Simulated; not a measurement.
A relaxation computed with an electronic-structure code, from input to last step.

```yaml
crystal:
  lattice:
    - [3.9831321028, 0.0, 0.0]
    - [0.0, 3.9831321028, 0.0]
    - [0.0, 0.0, 3.9298425909]
  atoms:
    - { symbol: Ca, position: [0.0, 0.0, 0.5] }
    - { symbol: Mg, position: [0.5, 0.5, 0.0] }
basis:
  ecutwfc: 420
kpoints:
  mp_grid: { grid: [10, 10, 12] }
hamiltonian:
  xc: pbe
  dispersion: d3bj
scf:
  occupations: { method: gaussian, width: 0.1 }
output:
  forces: true
  stress: true
  eigenvalues: true
  write_density: true
  write_potential: true
  elf: true
  volumetric_format: npy
relax:
  adjacent_minimum: "off"
  f_tol: 0.005
  max_steps: 50
  cell: { stress_tol: 0.05 }
```

```bash
dft run input.yaml --threads 1 --pin off --max-ram 2560MiB --backend cpu --events-out ev --progress --plain --runs-dir out
```

All numbers below come from DFT PBE+D3(BJ), scalar-relativistic, plane waves, PAW.

Of 5 frames 4 are shown, positions in Å and forces in eV/Å; the SCF threshold varies from step to step. Steps run on the plane waves of an earlier cell, with a Pulay correction in the pressure. The basis is chosen afresh for the last frame, the zero of the energies, and at times for earlier ones too; energy and pressure step there, also at an unchanged geometry.

```xyz
2
Lattice="3.9831 0.0000 0.0000 0.0000 3.9831 0.0000 0.0000 0.0000 3.9298" Properties=species:S:1:pos:R:3:forces:R:3 pbc="T T T" step=1 free_energy_over_end_meV_per_atom=6.40 pressure_GPa=-1.27
Ca    0.0000    0.0000    1.9649    0.0000    0.0000    0.0000
Mg    1.9916    1.9916    0.0000    0.0000    0.0000    0.0000
2
Lattice="3.9411 0.0000 0.0000 0.0000 3.9411 0.0000 0.0000 0.0000 3.8900" Properties=species:S:1:pos:R:3:forces:R:3 pbc="T T T" step=2 free_energy_over_end_meV_per_atom=0.92 pressure_GPa=-0.52
Ca    0.0000    0.0000    1.9450    0.0000    0.0000    0.0000
Mg    1.9706    1.9706    0.0000    0.0000    0.0000    0.0000
2
Lattice="3.9130 0.0000 0.0000 0.0000 3.9130 0.0000 0.0000 0.0000 3.8647" Properties=species:S:1:pos:R:3:forces:R:3 pbc="T T T" step=3 free_energy_over_end_meV_per_atom=-0.04 pressure_GPa=0.04
Ca    0.0000    0.0000    1.9324    0.0000    0.0000    0.0000
Mg    1.9565    1.9565    0.0000    0.0000    0.0000    0.0000
2
Lattice="3.9145 0.0000 0.0000 0.0000 3.9145 0.0000 0.0000 0.0000 3.8672" Properties=species:S:1:pos:R:3:forces:R:3 pbc="T T T" step=5 free_energy_over_end_meV_per_atom=0.00 pressure_GPa=0.00
Ca    0.0000    0.0000    1.9336    0.0000    0.0000    0.0000
Mg    1.9573    1.9573    0.0000    0.0000    0.0000    0.0000
```

It took 36 s on 1 thread of Arm Neoverse V1, with other jobs on the host, peak memory 0.42 GiB.